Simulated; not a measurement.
## HfOs: stiffness from a series of strains

```
CELL_PARAMETERS angstrom
3.23900 0.00000 0.00000
0.00000 3.23900 0.00000
0.00000 0.00000 3.23900
ATOMIC_POSITIONS crystal
Hf 0.00000 0.00000 0.00000
Os 0.50000 0.50000 0.50000
```

Atoms are numbered in the order listed.

The cell comes from COD entry 1523505, which wasn't checked; take it as a given geometry.

Spin–orbit coupling is left out, though it moves levels of the heavy atoms by tenths of an eV or more.

Computed with DFT, PBEsol, all-electron LAPW, scalar-relativistic.

Settings: a Γ-centred 10×10×10 k mesh, Fermi–Dirac smearing of 0.05 eV, basis error target 1 meV/atom, no spin polarisation.

The strain is applied along the Cartesian axes of the cell as listed (γ is the engineering shear, twice εxy = εyz = εzx). Fractional coordinates are held (clamped ions).

σ is the change of stress from the unstrained cell, whose pressure is -3.53 GPa (positive in compression); in σ tension is positive, so slopes are stress–strain coefficients at that pressure. In a metal the k mesh adds noise.

Only quantities that a quadratic follows smoothly over the whole series are listed; rougher ones are left out.

| γ | σxy (GPa) |
| --- | --- |
| -0.0200 | -2.39 |
| 0.0000 | 0.00 |
| 0.0100 | 1.08 |
| 0.0200 | 2.09 |

(1) Fit the series and read off the stiffness at zero strain.

(2) One run, at γ = -0.0100, is withheld. Predict its row.

Results:

(1) Least-squares fits y = p0 + p1 x + p2 x² to the rows give σxy (GPa): p1 = 112, p2 = -370. So C44 (clamped ions) = 112 GPa.

(2) The fits give -1.16; the run gave -1.15.

Cost: 5 timed runs behind this (inputs of 2 atoms) needed 20 to 74 s of wall time each (median 54 s), on one thread of AMD EPYC 9R45 (Zen 5) or Intel Xeon Platinum 8488C (Sapphire Rapids). Launch command: `dft run input.yaml --threads 1 --pin off --max-ram 3072MiB --backend cpu --events-out ev --progress --plain --runs-dir out`. The hosts were shared, so the times are rough. The program was a development build.
